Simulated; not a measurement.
Method: DFT PBE, scalar-relativistic, plane waves, PAW, and for the lanthanide a 4f-in-core norm-conserving potential. All cells share a 690 eV cutoff and Γ-centred k meshes spaced at most about 0.3 Å⁻¹ (about 0.25 or finer for metals, 2π included). No spin polarisation in the final relaxations.

These are static total energies at zero pressure. All come from trial cells, and lower structures may exist.

Question: Which of these relaxed structures of TbBr is the lowest in energy?
A.

```
CELL_PARAMETERS angstrom
0.00000 2.94188 2.94188
2.94188 0.00000 2.94188
2.94188 2.94188 0.00000
ATOMIC_POSITIONS crystal
Tb 0.00000 0.00000 0.00000
Br 0.50000 0.50000 0.50000
```

B.

```
CELL_PARAMETERS angstrom
2.50431 -6.19907 0.00000
2.50431 6.19907 0.00000
0.00000 0.00000 3.49515
ATOMIC_POSITIONS crystal
Tb 0.37214 0.62786 0.75000
Tb 0.62786 0.37214 0.25000
Br 0.13321 0.86679 0.75000
Br 0.86679 0.13321 0.25000
```

C.

```
CELL_PARAMETERS angstrom
1.76366 -3.24529 0.00000
1.76366 3.24529 0.00000
0.00000 0.00000 4.91553
ATOMIC_POSITIONS crystal
Tb 0.50000 0.50000 0.50000
Br 0.00000 0.00000 0.00000
```

D.

```
CELL_PARAMETERS angstrom
3.62193 0.00000 0.00000
0.00000 3.62193 0.00000
0.00000 0.00000 3.62193
ATOMIC_POSITIONS crystal
Tb 0.50000 0.50000 0.50000
Br 0.00000 0.00000 0.00000
```

Answer: C. It has space group Cmmm (No. 65); the next, B, with space group Cmcm (No. 63), lies 35 meV/atom higher. Counting Br atoms around Tb (those within 1.25 times the shortest such distance or 1.15 times the sum of covalent radii, 1.27 where that leaves under three), the lowest has Tb 4 and the next has Tb 5.

Cells relaxed within their symmetry can be saddle points. Some structure types and database cells were kept out of the candidates from the start, so a known form may be missing.

The lanthanide is trivalent by construction, without f bands, f moments or other valences.

Timing: 4 of the runs behind this (PBE cell relaxation; inputs of 2 to 4 atoms) took 1.7 to 21 min of wall time each, on one thread of AMD EPYC (Zen 3). Launch command: `dft run input.yaml --threads 1 --pin off --max-ram 2560MiB --backend cpu --events-out ev --progress --plain --runs-dir out`. The hosts were shared with other jobs. The program was a development build.
